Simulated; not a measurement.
Relaxed-ion elastic tensor of ZnInGaO₄ in space group R3m (No. 160; Pearson symbol hR7) in GPa (Voigt order), PBEsol in a plane-wave PAW code; density 6.38 g/cm³, 11.67 Å³ per atom.

```
 251   140   125  -8.6   0.0   0.0
 140   251   125   8.6   0.0   0.0
 125   125   258   0.0   0.0   0.0
-8.6   8.6   0.0  60.8   0.0   0.0
 0.0   0.0   0.0   0.0  60.8  -8.6
 0.0   0.0   0.0   0.0  -8.6  55.7
```

### Question
Is the crystal mechanically stable?

### Answer
Yes: the smallest eigenvalue of C is 49.3 GPa.

### Question
Work out the Voigt, Reuss and Hill averages.

### Answer
K_V = 171, K_R = 171, K_H = 171; G_V = 60.1, G_R = 58.8, G_H = 59.5 GPa.

### Question
Give Young's modulus, Poisson's ratio, Pugh's ratio and the universal anisotropy index.

### Answer
E = 9KG/(3K + G) = 160 GPa; ν = 0.34; K/G = 2.88 (ductile by the Pugh limit of 1.75); A_U = 5G_V/G_R + K_V/K_R − 6 = 0.12.

### Question
Estimate the sound speeds and the Debye temperature.

### Answer
v_l = √((K + 4G/3)/ρ) = 6270 m/s, v_t = √(G/ρ) = 3050 m/s, mean 3430 m/s; Θ = (h/k)(3n/4πV)^(1/3) v_m = 450 K.

### Question
Solve the Christoffel equation for the three sound speeds along x, y, z.

### Answer
Eigenvalues of C_ijkl n_j n_l equal ρv² (piezoelectric stiffening left out). In km/s, slowest first: x 2.78, 3.25, 6.28; y 2.96, 3.08, 6.28; z 3.09, 3.09, 6.36.

### Question
How much does each axis shrink under pressure?

### Answer
Linear compressibilities β_i = Σ_j S_ij (j = 1 to 3): x 1.9, y 1.9, z 2.0 per TPa.

The PBEsol relaxation kept the symmetry of its start.

Potentials: the earlier of the program's two PAW sets. The files were generated under PBE; for other functionals the program regenerates the frozen cores, and for LDA and PBEsol the local potential too.
